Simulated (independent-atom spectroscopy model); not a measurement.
X-ray reflectivity of GaP / In / Si / Zr / GaN

Calculated: specular X-ray reflectivity by Parratt recursion with Névot-Croce roughness and Henke factors; no beam divergence or background; θ is the grazing angle of incidence, not 2θ. Photon energy 10000 eV; layers from the top.

```
layer  density (g/cm³)  thickness (nm)  roughness of its top (nm)
  GaP             4.13            4.07                       0.32
   In             6.46            2.88                       0.44
   Si             2.02            2.44                       0.16
   Zr             5.71            9.35                        0.1
  GaN             6.15       substrate                       0.27
```

(θ (°), log₁₀ R): (0.090, -0.01), (0.130, -0.02), (0.170, -0.03), (0.210, -0.05), (0.250, -0.19), (0.290, -1.41), (0.330, -1.34), (0.370, -1.38), (0.410, -1.48), (0.450, -1.67), (0.490, -1.96), (0.530, -2.32), (0.570, -2.61), (0.610, -2.62), (0.650, -2.49), (0.690, -2.38), (0.730, -2.33), (0.770, -2.36), (0.810, -2.47), (0.850, -2.65), (0.890, -2.89), (0.930, -3.21), (0.970, -3.67), (1.010, -4.45), (1.050, -4.79), (1.090, -4.09), (1.130, -3.83), (1.170, -3.78), (1.210, -3.85), (1.250, -4.01), (1.290, -4.24), (1.330, -4.54), (1.370, -5.00), (1.410, -5.48), (1.450, -5.19), (1.490, -4.95), (1.530, -4.98), (1.570, -5.30), (1.610, -6.09), (1.650, -5.63)

The reflectivity stays below one half from 0.29° on. Away from its ends the grid shows 5 minima deeper than 0.02 in log₁₀ R, and log₁₀ R is -5.6 at 1.65°.
